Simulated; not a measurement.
Question: Name crystals whose computed values (plane-wave PAW r²SCAN) fall in these windows: highest Γ mode, no LO–TO term (cm⁻¹) 370 to 530; ε0 16 to 22; gap (eV) 1.2 to 1.6.

Answer: 

| crystal | highest Γ mode, no LO–TO term (cm⁻¹) | ε0 | gap (eV) |
|---|---|---|---|
| FeS2, Pnnm (Fe on 2a, S on 4g) | 458 | 18.7 | 1.34 |
Others may fit too.

Began spin-polarised and lost the moments: FeS2, Pnnm (Fe on 2a, S on 4g). The cell was relaxed under the symmetry of its start.

Potentials: the later of the program's two PAW sets.
